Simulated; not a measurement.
GePd, first-principles data

GePd:
```
GePd
1.0
    0.00000     2.58309     2.58309
    2.58309     0.00000     2.58309
    2.58309     2.58309     0.00000
Ge Pd
1 1
Direct
  0.00000   0.00000   0.00000
  0.50000   0.50000   0.50000
```

Space group Fm-3m (No. 225), rock salt; conventional cell a = 5.1662 Å, b = 5.1662 Å, c = 5.1662 Å, α = 90.00°, β = 90.00°, γ = 90.00°.

Method: DFT-r²SCAN with PAW potentials. Geometry: relaxed at this level of theory. Other levels are named where they apply.

### Cell and energy

```yaml
volume_per_atom: 17.24 Å³
density: 8.63 g/cm³
Formation energy from the elements (no fitted shifts): -0.061 eV/atom
```

### Electronic structure

```yaml
electronic_character: metallic (no gap)
Density of states at the Fermi level: 0.52 states/eV per atom (mean over ±0.08 eV)
```

### Mechanics

```yaml
Bulk modulus (Birch–Murnaghan fit): 1200 kbar
Pressure derivative B′: 5.0
Elastic constants (relaxed ions, GPa): C11 = 180, C12 = 91.3, C44 = -10.6
mechanical_stability: unstable (C has a negative eigenvalue)
```

A made-up cell: these elements were put on the sites of a structure type; neither database checked (COD, Materials Project) lists it. COD files the formula under space group No. 62, so this cell is another polymorph or a model. Its standing as an ambient phase is unchecked. The r²SCAN relaxation kept the symmetry of its start. No spin polarisation was allowed. As this level gives no gap, shear constants depend on the k-mesh and smearing (Fermi–Dirac, 0.1 eV here). The references are the lowest solids computed at this level, not always the standard phases. Spin–orbit coupling is left out wherever it is not named.

Potentials: the later of the program's two PAW sets.
